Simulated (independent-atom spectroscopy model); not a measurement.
X-ray reflectivity of CaF₂ / ZrO₂ / WSe₂ / BN / Si

Model calculation of the specular X-ray reflectivity by Parratt recursion with Névot-Croce roughness and Henke factors; no beam divergence or background; θ is the grazing angle of incidence, not 2θ. Photon energy 8047.8 eV; layers from the top.

| layer | density (g/cm³) | thickness (nm) | roughness of its top (nm) |
| --- | --- | --- | --- |
| CaF₂ | 2.81 | 40.9 | 0.12 |
| ZrO₂ | 5.56 | 4.68 | 0.93 |
| WSe₂ | 7.96 | 29.2 | 0.98 |
| BN | 2.03 | 18.1 | 1 |
| Si | 2.33 | substrate | 1 |

```csv
θ (°),log₁₀ R
0.06,-0.01
0.07,-0.01
0.08,-0.01
0.09,-0.01
0.1,-0.01
0.11,-0.02
0.12,-0.02
0.13,-0.02
0.14,-0.02
0.15,-0.03
0.16,-0.03
0.17,-0.03
0.18,-0.04
0.19,-0.04
0.2,-0.05
0.21,-0.06
0.22,-0.07
0.23,-0.09
0.24,-0.15
0.25,-0.37
0.26,-1.56
0.27,-0.30
0.28,-0.24
0.29,-0.37
0.3,-0.66
0.31,-0.54
0.32,-0.32
0.33,-0.27
0.34,-0.32
0.35,-0.49
0.36,-0.75
0.37,-0.82
0.38,-0.93
0.39,-1.18
0.4,-1.03
0.41,-1.01
0.42,-1.37
0.43,-2.25
0.44,-2.02
0.45,-1.96
0.46,-2.71
0.47,-2.15
0.48,-1.62
0.49,-1.53
0.5,-1.77
0.51,-2.54
0.52,-3.21
0.53,-2.25
0.54,-2.15
0.55,-2.55
```

The reflectivity stays below one half from 0.34° on. Away from its ends the grid shows 6 minima deeper than 0.02 in log₁₀ R, and log₁₀ R is -2.6 at 0.55°.
